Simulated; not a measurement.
PbO, one structure, two calculations

Cell: a COD entry, ions relaxed with PBE at fixed cell.

```xyz
4
Lattice="3.9744 0.0000 0.0000 0.0000 3.9744 0.0000 0.0000 0.0000 5.0220" Properties=species:S:1:pos:R:3 pbc="T T T"
Pb    0.0000    1.9872    1.2066
Pb    1.9872    0.0000    3.8154
O     0.0000    0.0000    0.0000
O     1.9872    1.9872    0.0000
```

Sites (sets of like atoms) are named by element and the number of their first atom in this list.

First run. The numbers come from a DFT calculation (PBE, plane waves and PAW, scalar-relativistic, 420 eV cutoff, Γ-centred 6×6×5 k-points, Fermi–Dirac smearing 0.02 eV).

```json
{"site": "Pb", "atom": "1", "V_zz (10²¹ V/m²)": "-23.5", "η": "0.00"}
{"site": "O", "atom": "3", "V_zz (10²¹ V/m²)": "0.21", "η": "0.00"}
```

Second run. The same atoms and settings, except that the functional is r2SCAN and the cutoff is 500 eV.

Problem. Given the first result, estimate the second.

Solution. 

```csv
site,atom,V_zz,η,change of V_zz
Pb,1,-26.2,0.00,-2.73
O,3,0.27,0.00,+0.06
```

The largest change of V_zz is on Pb, from -23.5 to -26.2. In per cent, |V_zz| changes by +12 on Pb (all sites that start above 0.5).

For the first run: Spin–orbit coupling is left out, which by the program's warning shifts gradients at and beside heavy atoms such as Pb by some per cent, and by up to a factor of two.
For the second run: The largest force is 0.4 eV/Å, so the atoms aren't at the calculated equilibrium and relaxing them would move these values. Spin–orbit coupling is left out, which by the program's warning shifts gradients at and beside heavy atoms such as Pb by some per cent, and by up to a factor of two.

Run times: of two timed runs behind this (inputs of 4 atoms), the shorter took 11 s of wall time and the longer 12 s, on one thread of Arm Neoverse V2. Launch command: `dft run input.yaml --threads 1 --pin off --max-ram 3072MiB --backend cpu --events-out ev --progress --plain --runs-dir out`. The hosts were shared, and the program was a development build.
